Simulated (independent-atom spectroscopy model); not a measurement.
NdCd: photoelectron survey

Material: NdCd, density 7.5 g/cm³ (from a DFT-relaxed cell). Simulated survey. Each area is atoms × Dirac-Hartree-Slater cross section × dipole angular factor (unpolarised light) × TPP-2M mean free path, with flat transmission and tabulated elemental binding energies, so there are no chemical shifts. The TPP-2M gap parameter is set to 0, which shortens the paths if the solid is an insulator. Listed are full shells bound by more than 14 eV, with kinetic energy above 150 eV and area above 1 % of the strongest (a doublet is listed only if both partners pass the cuts on binding and kinetic energy, and then whole if its stronger partner passes 1 %); Auger lines and the 2s levels of N, O and F are left out, and shallow levels are bands in real solids.

Conditions: photon energy 1486.7 eV, 54.7° between source and analyser.

| binding energy (eV) | assignment | relative intensity |
| --- | --- | --- |
| 21.1 | Nd 5p | 4.4 |
| 37.5 | Nd 5s | 1.5 |
| 63.9 | Cd 4p | 13.6 |
| 109.8 | Cd 4s | 4.1 |
| 120.5 | Nd 4d | 47.1 |
| 224.6 | Nd 4p3/2 | 18.2 |
| 243.3 | Nd 4p1/2 | 8.6 |
| 319.2 | Nd 4s | 7.0 |
| 405.2 | Cd 3d5/2 | 57.8 |
| 411.9 | Cd 3d3/2 | 39.8 |
| 618.4 | Cd 3p3/2 | 35.9 |
| 652.6 | Cd 3p1/2 | 17.3 |
| 772.0 | Cd 3s | 11.4 |
| 980.4 | Nd 3d5/2 | 100.0 |
| 1003.3 | Nd 3d3/2 | 67.1 |

Question: How do the shares of the listed intensity compare with the atomic fractions?

Answer: Nd: 58.5 % of the intensity, 50.0 % of the atoms; Cd: 41.5 % of the intensity, 50.0 % of the atoms. Subshell cross sections and mean free paths differ from peak to peak.
